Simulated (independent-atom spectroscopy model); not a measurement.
**MnAsRu: microprobe k-ratios**

Material: MnAsRu, density 8.658 g/cm³ (from a cell in the Crystallography Open Database). k-ratios are calculated against notional pure-element standards by Monte Carlo with 8000 tracks; absorption is included, secondary fluorescence is not, and H to Be give no line.

Beam 10 keV at normal incidence, take-off angle 40°.

| line | mass share (%) | k-ratio | k / mass fraction | escaping fraction | mean depth (nm) |
| --- | --- | --- | --- | --- | --- |
| Mn Kα | 23.8 | 0.257 | 1.08 | 0.98 | 62 |
| As Lα | 32.4 | 0.268 | 0.83 | 0.69 | 100 |
| Ru Lα | 43.8 | 0.408 | 0.93 | 0.89 | 93 |

Run: 0.53 s of CPU time on 1 thread of Intel(R) Xeon(R) Processor @ 2.60GHz (shared host), peak memory 0.87 GiB. The time includes the standards where they had not yet been cached.
